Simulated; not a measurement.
**Te2PdPb2Cl2O6: 17O NMR of the central transition**

Cell: a computed structure from the Materials Project (it need not be an observed phase), atoms as given.

```
Te Pd Pb Cl O
1.0
     8.31759    0.00000    0.00000
     0.00000    5.55436    0.00000
    -7.43036    0.00000   11.03654
Te Pd Pb Cl O
4 2 4 4 12
Direct
  0.22171 0.01414 0.99140
  0.77829 0.51414 0.50860
  0.77829 0.98586 0.00860
  0.22171 0.48586 0.49140
  0.50000 0.50000 0.00000
  0.50000 0.00000 0.50000
  0.84803 0.54059 0.80288
  0.15197 0.04059 0.69712
  0.15197 0.45941 0.19712
  0.84803 0.95941 0.30288
  0.54616 0.07941 0.68531
  0.45384 0.57941 0.81469
  0.45384 0.92059 0.31469
  0.54616 0.42059 0.18531
  0.06762 0.85553 0.83844
  0.93238 0.35553 0.66156
  0.93238 0.14447 0.16156
  0.06762 0.64447 0.33844
  0.33019 0.20417 0.92186
  0.66981 0.70417 0.57814
  0.66981 0.79583 0.07814
  0.33019 0.29583 0.42186
  0.04359 0.24815 0.97791
  0.95641 0.74814 0.52209
  0.95641 0.75186 0.02209
  0.04359 0.25185 0.47791
```

Atom numbers follow the list; atoms alike are taken as one site, whose name carries the number of the first.

Method: Kohn–Sham DFT, r2SCAN, plane waves and PAW, scalar-relativistic, 500 eV cutoff, Γ-centred 3×4×2 k-points, Fermi–Dirac smearing 0.02 eV.

17O has I = 5/2 and Q = -25.58 mb (Pyykkö 2018); at 16.4 T its Larmor frequency is ν₀ = 94.7 MHz. Only the quadrupole interaction is simulated: positions count from each site's isotropic chemical shift, and J coupling is left out, as are shift anisotropy and dipolar coupling, which fast spinning averages.

Question: What does the 17O spectrum (fast magic-angle spinning) show for each site?

Answer: 

```
site                                                      first shell  C_Q (MHz)     η  P_Q (MHz)  δ_QIS (ppm)  breadth (kHz)
 O15              1 Te at 1.91 Å, 1 Pb at 2.38 Å; also 1 Pb at 2.56 Å      -6.62  0.57       6.97        -32.5           7.14
 O19  1 Te at 1.93 Å, 1 Pd at 2.03 Å, angle 125°; also 1 Pb at 2.65 Å      -6.72  0.98       7.72        -39.9           8.29
 O23                         1 Te at 1.90 Å; also 2 Pb at 2.54–2.79 Å      -6.56  0.18       6.59        -29.1           6.19
```

δ_QIS = −(ν_Q²/30ν₀²)[I(I+1) − 3/4](1 + η²/3) × 10⁶ ppm with ν_Q = 3|C_Q|/[2I(2I−1)]; it falls as 1/B₀² in ppm, and the breadth as 1/B₀ in kHz.

At O15 V_zz points along the shorter of its two bonds, to Te (within 2°). At O23 V_zz points along its bond to Te (within 4°).

The largest force is 0.9 eV/Å, so the atoms aren't at the calculated equilibrium and relaxing them would move these values. Without spin–orbit coupling the gradients at and beside Pb and Te can be off by some per cent, at some sites by more.

The run behind this (26 atoms in its input) took 3.6 min of wall time on one thread of Intel Xeon at 2.5 GHz (Skylake/Cascade Lake), with a peak memory of 2.5 GiB. Command: `dft run input.yaml --threads 1 --pin off --max-ram 3072MiB --backend cpu --events-out ev --progress --plain --runs-dir out`. The host was shared with other jobs. The program was a development build.
